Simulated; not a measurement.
Input file for the program:

Input:
```yaml
crystal:
  lattice:
    - [2.7521265784, 0.0, 0.0]
    - [-1.3760632892, 2.3834115314, 0.0]
    - [0.0, 0.0, 8.871635531]
  atoms:
    - { symbol: Re, position: [0.0, 0.0, 0.0] }
    - { symbol: Re, position: [0.0, 0.0, 0.5] }
    - { symbol: Re, position: [0.3333333333, 0.6666666667, 0.25] }
    - { symbol: Re, position: [0.6666666667, 0.3333333333, 0.75] }
kpoints:
  mp_grid: { grid: [17, 17, 5] }
basis: { xc_grid: 2 }
hamiltonian:
  xc: pbesol
  pseudopotentials: { paw: { folder: ./paw }, kind: paw }
scf:
  occupations: { method: gaussian, width: 0.1 }
relax:
  f_tol: 0.002
  max_steps: 60
  cell: { stress_tol: 0.015 }
output: { eigenvalues: true }
```

Output (shortened):

```
Pseudopotential: Re, paw, valence charge 15
Functional definition: PBEsol
Crystal: 4 atoms, lattice volume = 58.193 Å³
Basis set: ecut = 420 eV, 1151 PW (Γ), exchange–correlation on 40×40×120 points (8 copies of the dense FFT grid, shifted against one another)
Bands: 36, of which v1, the nominal top of the filled ones, is band 30 counted from 1 (29 counted from 0)
Symmetry: 24 space group operations
Space group: P63/mmc (ITA 194), of the structure as read, at distance tolerance 3.9e-5 Å
k-points: 99 of 1445
SCF iter   1: F=—  HF=-42954.367130 eV  |F-HF|=—  |Δ(HF+E_count)|=         —  Δρ=6.29e-2  dr2=2.11e0  ethr=3.10e-3  ⟨swp⟩=4.9  Hψ=11659  notcnv=0
preconditioner: auto → Kerker (q_TF=auto, 2.742 Å⁻¹)
SCF iter   2: F=—  HF=-42953.770165 eV  |F-HF|=—  |Δ(HF+E_count)|=   5.97e-1  Δρ=3.56e-2  dr2=6.47e-1  ethr=3.10e-3  ⟨swp⟩=2.5  Hψ=5523  notcnv=0  defer=111
SCF iter   3: F=—  HF=-42953.520797 eV  |F-HF|=—  |Δ(HF+E_count)|=   2.49e-1  Δρ=3.34e-3  dr2=2.52e-3  ethr=1.08e-3  ⟨swp⟩=3.0  Hψ=6774  notcnv=0  defer=111
SCF iter   4: F=—  HF=-42953.521327 eV  |F-HF|=—  |Δ(HF+E_count)|=   5.30e-4  Δρ=4.19e-4  dr2=7.44e-5  ethr=4.20e-6  ⟨swp⟩=2.0  Hψ=6374  notcnv=0  defer=108
SCF iter   5: F=—  HF=-42953.521313 eV  |F-HF|=—  |Δ(HF+E_count)|=   1.37e-5  Δρ=6.97e-5  dr2=1.86e-6  ethr=1.24e-7  ⟨swp⟩=2.0  Hψ=4871  notcnv=0  defer=108
SCF iter   6: F=-42953.521313 eV  HF=-42953.521313 eV  |F-HF|=2.73e-8  |Δ(HF+E_count)|=   1.51e-7  Δρ=9.69e-6  dr2=4.84e-8  ethr=1.67e-10  ⟨swp⟩=7.9  Hψ=15094  notcnv=0
SCF 1 converged in 6 iterations: F = -42953.521313 eV  dr2 = 4.84e-8
relax step   1: F+E_penalty+E_count = -42953.52131287 eV  Δ(F+E_penalty+E_count) = +0.000e0 eV  max|allowed force component| = 1.156e-17 eV/Å  Δτ_max = 0.0000 Å  P = -0.099 GPa  Ω = 58.193 Å³  (6 SCF iters, dr2 threshold 1.00e-7 eV, accepted)
Crystal: 4 atoms, lattice volume = 58.136 Å³
iter 1 solved again at ethr=3.76e-8 eV; its pass at ethr=3.10e-3 eV (dr2=2.26e-5 eV) is discarded
SCF iter   1: F=—  HF=-42953.521270 eV  |F-HF|=—  |Δ(HF+E_count)|=         —  Δρ=3.02e-4  dr2=4.06e-5  ethr=3.76e-8  ⟨swp⟩=3.0  Hψ=17294  notcnv=0
preconditioner: auto → Kerker (q_TF=auto, 2.743 Å⁻¹)
SCF iter   2: F=—  HF=-42953.521258 eV  |F-HF|=—  |Δ(HF+E_count)|=   1.18e-5  Δρ=1.69e-4  dr2=1.36e-5  ethr=3.76e-8  ⟨swp⟩=1.2  Hψ=3666  notcnv=0
iter 3 did not close the SCF: its close was put off for the readings that it lacked (scf_convergence_deferred on its scf_iter line)
SCF iter   3: F=-42953.521253 eV  HF=-42953.521253 eV  |F-HF|=3.30e-8  |Δ(HF+E_count)|=   5.22e-6  Δρ=1.96e-5  dr2=1.13e-7  ethr=2.27e-8  ⟨swp⟩=2.1  Hψ=4963  notcnv=0
iter 4 did not close the SCF: its close was put off for the readings that it lacked (scf_convergence_deferred on its scf_iter line)
SCF iter   4: F=-42953.521253 eV  HF=-42953.521253 eV  |F-HF|=2.18e-11  |Δ(HF+E_count)|=   2.30e-8  Δρ=1.93e-6  dr2=7.91e-10  ethr=1.88e-10  ⟨swp⟩=2.5  Hψ=6159  notcnv=0
iter 5 did not close the SCF: its close was put off for the readings that it lacked (scf_convergence_deferred on its scf_iter line)
SCF iter   5: F=-42953.521253 eV  HF=-42953.521253 eV  |F-HF|=7.28e-12  |Δ(HF+E_count)|=  8.73e-11  Δρ=3.26e-7  dr2=2.49e-11  ethr=1.32e-12  ⟨swp⟩=1.6  Hψ=4516  notcnv=0
SCF iter   6: F=-42953.521253 eV  HF=-42953.521253 eV  |F-HF|=7.28e-12  |Δ(HF+E_count)|=  7.28e-12  Δρ=4.13e-8  dr2=6.15e-13  ethr=1.00e-12  ⟨swp⟩=1.1  Hψ=7606  notcnv=0
SCF 2 converged in 6 iterations: F = -42953.521253 eV  dr2 = 6.15e-13
relax step   2: F+E_penalty+E_count = -42953.52125291 eV  Δ(F+E_penalty+E_count) = +5.996e-5 eV  max|allowed force component| = 2.776e-17 eV/Å  Δτ_max = 0.0000 Å  P = +0.281 GPa  Ω = 58.136 Å³  energy of the carried Pulay correction = +3.162e-5 eV  (6 SCF …
Crystal: 4 atoms, lattice volume = 58.178 Å³
iter 1 solved again at ethr=1.48e-8 eV; its pass at ethr=3.10e-3 eV (dr2=8.87e-6 eV) is discarded
SCF iter   1: F=—  HF=-42953.521368 eV  |F-HF|=—  |Δ(HF+E_count)|=         —  Δρ=1.90e-4  dr2=1.61e-5  ethr=1.48e-8  ⟨swp⟩=3.0  Hψ=17028  notcnv=0
preconditioner: auto → Kerker (q_TF=auto, 2.742 Å⁻¹)
SCF iter   2: F=—  HF=-42953.521362 eV  |F-HF|=—  |Δ(HF+E_count)|=   6.05e-6  Δρ=1.06e-4  dr2=5.37e-6  ethr=1.48e-8  ⟨swp⟩=1.3  Hψ=3691  notcnv=0
SCF iter   3: F=—  HF=-42953.521359 eV  |F-HF|=—  |Δ(HF+E_count)|=   2.69e-6  Δρ=1.23e-5  dr2=4.58e-8  ethr=8.95e-9  ⟨swp⟩=2.2  Hψ=4976  notcnv=0
SCF iter   4: F=—  HF=-42953.521359 eV  |F-HF|=—  |Δ(HF+E_count)|=   1.06e-8  Δρ=1.23e-6  dr2=3.25e-10  ethr=7.64e-11  ⟨swp⟩=2.4  Hψ=6023  notcnv=0
SCF iter   5: F=—  HF=-42953.521359 eV  |F-HF|=—  |Δ(HF+E_count)|=  3.64e-11  Δρ=2.06e-7  dr2=1.15e-11  ethr=1.00e-12  ⟨swp⟩=1.4  Hψ=4217  notcnv=0
SCF iter   6: F=-42953.521359 eV  HF=-42953.521359 eV  |F-HF|=0.00e0  |Δ(HF+E_count)|=  7.28e-12  Δρ=2.74e-8  dr2=3.28e-13  ethr=1.00e-12  ⟨swp⟩=5.0  Hψ=13858  notcnv=0
SCF 3 converged in 6 iterations: F = -42953.521359 eV  dr2 = 3.28e-13
relax step   3: F+E_penalty+E_count = -42953.52135930 eV  Δ(F+E_penalty+E_count) = -4.644e-5 eV  max|allowed force component| = 1.284e-16 eV/Å  Δτ_max = 0.0000 Å  P = -0.001 GPa  Ω = 58.178 Å³  energy of the carried Pulay correction = +8.211e-6 eV  (6 SCF iters, accepted)
Crystal: 4 atoms, lattice volume = 58.178 Å³
iter 1 solved again at ethr=9.52e-9 eV; its pass at ethr=3.10e-3 eV (dr2=5.71e-6 eV) is discarded
SCF iter   1: F=—  HF=-42953.521353 eV  |F-HF|=—  |Δ(HF+E_count)|=         —  Δρ=1.46e-6  dr2=2.08e-10  ethr=9.52e-9  ⟨swp⟩=3.9  Hψ=22416  notcnv=0
preconditioner: auto → Kerker (q_TF=auto, 2.742 Å⁻¹)
SCF iter   2: F=—  HF=-42953.521351 eV  |F-HF|=—  |Δ(HF+E_count)|=   1.48e-6  Δρ=7.46e-7  dr2=5.56e-11  ethr=1.00e-12  ⟨swp⟩=3.0  Hψ=7527  notcnv=0
SCF iter   3: F=—  HF=-42953.521351 eV  |F-HF|=—  |Δ(HF+E_count)|=    0.00e0  Δρ=2.95e-7  dr2=8.17e-12  ethr=1.00e-12  ⟨swp⟩=1.0  Hψ=3564  notcnv=0
iter 4 did not close the SCF: its close was put off for the readings that it lacked (scf_convergence_deferred on its scf_iter line)
SCF iter   4: F=-42953.521351 eV  HF=-42953.521351 eV  |F-HF|=0.00e0  |Δ(HF+E_count)|=  1.46e-11  Δρ=1.89e-8  dr2=7.99e-14  ethr=1.00e-12  ⟨swp⟩=1.0  Hψ=3564  notcnv=0
iter 5 did not close the SCF: its close was put off for the readings that it lacked (scf_convergence_deferred on its scf_iter line)
SCF iter   5: F=-42953.521351 eV  HF=-42953.521351 eV  |F-HF|=7.28e-12  |Δ(HF+E_count)|=    0.00e0  Δρ=3.43e-9  dr2=7.36e-15  ethr=1.00e-12  ⟨swp⟩=1.0  Hψ=3564  notcnv=0
iter 6 did not close the SCF: its close was put off for the readings that it lacked (scf_convergence_deferred on its scf_iter line)
SCF iter   6: F=-42953.521351 eV  HF=-42953.521351 eV  |F-HF|=0.00e0  |Δ(HF+E_count)|=  1.46e-11  Δρ=1.31e-9  dr2=9.24e-16  ethr=1.00e-12  ⟨swp⟩=1.0  Hψ=3564  notcnv=0
iter 7 did not close the SCF: its close was put off for the readings that it lacked (scf_convergence_deferred on its scf_iter line)
SCF iter   7: F=-42953.521351 eV  HF=-42953.521351 eV  |F-HF|=2.18e-11  |Δ(HF+E_count)|=  2.18e-11  Δρ=6.85e-10  dr2=2.80e-16  ethr=1.00e-12  ⟨swp⟩=1.0  Hψ=3564  notcnv=0
SCF iter   8: F=-42953.521351 eV  HF=-42953.521351 eV  |F-HF|=1.46e-11  |Δ(HF+E_count)|=  1.46e-11  Δρ=1.52e-10  dr2=1.21e-17  ethr=1.00e-12  ⟨swp⟩=1.2  Hψ=7574  notcnv=0
SCF 4 converged in 8 iterations: F = -42953.521351 eV  dr2 = 1.21e-17
relax step   4: F+E_penalty+E_count = -42953.52135120 eV  Δ(F+E_penalty+E_count) = +8.109e-6 eV  max|allowed force component| = 1.237e-16 eV/Å  Δτ_max = 0.0000 Å  P = -0.001 GPa  Ω = 58.178 Å³  stress off target by 2.48e-3 GPa  SCF on the basis re-selected at …
basis re-selected at this cell: Δ(F+E_penalty+E_count) = +8.109e-6 eV, ΔP = +0.000 GPa vs the last step
the relaxation is at rest under the 24 symmetry operations that the run kept from its start: a minimum is not shown …
SCF converged after 8 iterations
Stability not checked: this state was not tested for a lower state beside it, because too few of the mixer's solves of this state at the end of the SCF gave a …
Free energy (F): -42953.521351 eV
Harris-Foulkes:  -42953.521351 eV  (|F-HF|=1.46e-11)
Internal energy: -42953.509345 eV  (E = F + TS)
E sigma→0 (E₀):  -42953.515348 eV
Entropy (-TS):   -0.012006 eV (-3.001 meV/atom)
Fermi energy:    24.281044 eV
--- Per-component energies (eV) ---
  E_band       = -274.608025
  E_kinetic    = 2095.320152
  E_local      = -3058.026208  (includes V_loc(G=0)·N_el)
  E_nonlocal   = 330.519279
  E_hartree    = 1067.293742
  E_xc         = -1418.350039
  E_vxc        = -1161.850466  (∫ρ·V_xc dr)
  E_paw        = -34304.333110  (= ΣΔE_a)
  E_vpaw       = -615.158466  (= ΣTr[D̂ρ^β])
  E_aug_tail   = 0.000201  (compensation charges beyond the density's cutoff)
  E_ewald      = -7666.866668
  E_core_change = 0.933306  (= ΣΔE_core)
  E_smearing   = -0.012006  (= −TS)
  E_closure    = 0.000000  (closes the sum)
  Σ components = -42953.521351   (vs F -42953.521351, Δ=0.00e0)
  [band-id]    e_kinetic+e_local+e_nonlocal+2·e_hartree+e_vxc+e_vpaw+e_augmentation_tail = -274.608025   (vs E_band -274.608025, Δ=2.00e-7)
--- Forces (eV/Å), atoms counted from 1 ---
  atom   1  Re     0.00000000     0.00000000     0.00000000
  atom   2  Re     0.00000000     0.00000000     0.00000000
  atom   3  Re     0.00000000     0.00000000     0.00000000
  atom   4  Re     0.00000000     0.00000000     0.00000000
  max |Σ_I F_I| component: 9.25e-18 eV/Å
--- Stress (GPa, compression-positive) ---
       -0.002483       0.000000       0.000000
        0.000000      -0.002483       0.000000
        0.000000       0.000000       0.000702
  P = ⅓ Tr σ = -0.0014 GPa (-0.014 kbar)
--- Band table (eV; the first three rows and the last of 99) ---
  k-point 0: bands = ["-55.6036", "-55.5567", "-55.5134", "-55.4658", "-18.1134", "-17.5280", "-17.4286", "-16.9980", "-16.9980", "-16.9068", "-16.9068", "-16.9065", "-16.9065", "-16.8139", "-16.8139", "-16.7968", "14.2211", "16.5784", "16.6462", "17.4787", …
  k-point 1: bands = ["-55.6006", "-55.5646", "-55.5054", "-55.4689", "-18.0834", "-17.6845", "-17.2677", "-16.9936", "-16.9936", "-16.9350", "-16.9350", "-16.8781", "-16.8781", "-16.8312", "-16.8184", "-16.8184", "14.3441", "15.9326", "17.1337", "17.4859", …
  k-point 2: bands = ["-55.5920", "-55.5790", "-55.4908", "-55.4777", "-17.9961", "-17.8587", "-17.0819", "-16.9807", "-16.9807", "-16.9605", "-16.9605", "-16.9302", "-16.8523", "-16.8523", "-16.8317", "-16.8317", "14.7014", "15.2553", "17.4047", "17.4852", …
  k-point 98: bands = ["-55.4696", "-55.4694", "-55.4251", "-55.4250", "-17.8209", "-17.8145", "-17.7598", "-17.7031", "-17.5875", "-17.5652", "-17.5035", "-17.4608", "-17.1810", "-17.1636", "-17.1219", "-17.0645", "19.0995", "19.1128", "19.6866", "19.7879", …
--- Relaxed structure (3 steps of the walk, 2 accepted, 1 SCFs on fresh bases) ---
  F+E_penalty+E_count = -42953.52135120 eV   max|allowed force component| = 1.237e-16 eV/Å   (the final SCF, on the basis selected at the relaxed cell)
  cell:  # Å, volume = 58.1784 Å³
    - [2.7512324772083914, 0.0, 0.0]
    - [-1.3756162386041957, 2.3826372169792585, 0.0]
    - [0.0, 0.0, 8.875160021079026]
  atoms:
    - { symbol: Re, position: [0.0, 0.0, 0.0] }
    - { symbol: Re, position: [0.0, 0.0, 0.49999999999999994] }
    - { symbol: Re, position: [0.33333333333333337, 0.6666666666666669, 0.24999999999999997] }
    - { symbol: Re, position: [0.666666666666667, 0.33333333333333337, 0.7499999999999998] }
```

Cost: about 40 core-seconds (a rough figure) on shared cores.

Space group P6_3/mmc (dhcp (α-La type)). The workflow started from a Materials Project entry (that database holds measured and hypothetical structures alike). Its sites differ from those of the usual phase in this space group: another stacking or structure type. The cell was relaxed with PBEsol under the symmetry of its start; whether a distortion lowers the energy is not shown. No spin polarisation was allowed. Scalar-relativistic: spin–orbit coupling is off unless named, which matters more the heavier the elements.

Potentials: the earlier of the program's two PAW sets. The files were generated under PBE; for other functionals the program regenerates the frozen cores, and for LDA and PBEsol the local potential too.

The program is a plane-wave DFT code.
